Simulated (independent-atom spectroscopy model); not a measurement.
Calculated: angle-resolved photoelectron peak ratio of a uniform film on a substrate, with effective attenuation lengths from TPP-2M inelastic mean free paths (nominal band gaps) corrected for elastic scattering by the single-scattering albedo, Dirac-Hartree-Slater cross sections, magic-angle geometry in the dipole approximation. Angles are from the surface normal. Film W (17.37 g/cm³) on SiO₂ (2.2 g/cm³), photon energy 1486.7 eV, peaks W 4d5/2 (film) and O 1s (substrate).

Attenuation lengths: 1.35 nm for the film peak in the film, 1.11 nm for the substrate peak in the film and 2.59 nm in the substrate.

Q: The model is R = R∞·[1 − exp(−d/(L_f cos θ))]/exp(−d/(L_s cos θ)), with L_f and L_s the lengths of the film and substrate peaks in the film, and R∞ = 2.229 the ratio of the two bulk signals. How thick is the film?

```
emission angle (°)  film/substrate ratio
                 0                  18.0
                10                  18.8
                20                  21.3
                30                  26.8
                40                  38.9
                45                  50.6
                50                  71.0
                55                   110
```

A: d = 2.5 nm. At normal emission 1 − exp(−d/L_f) = 0.842 and exp(−d/L_s) = 0.104, which gives R ≈ 18.0.
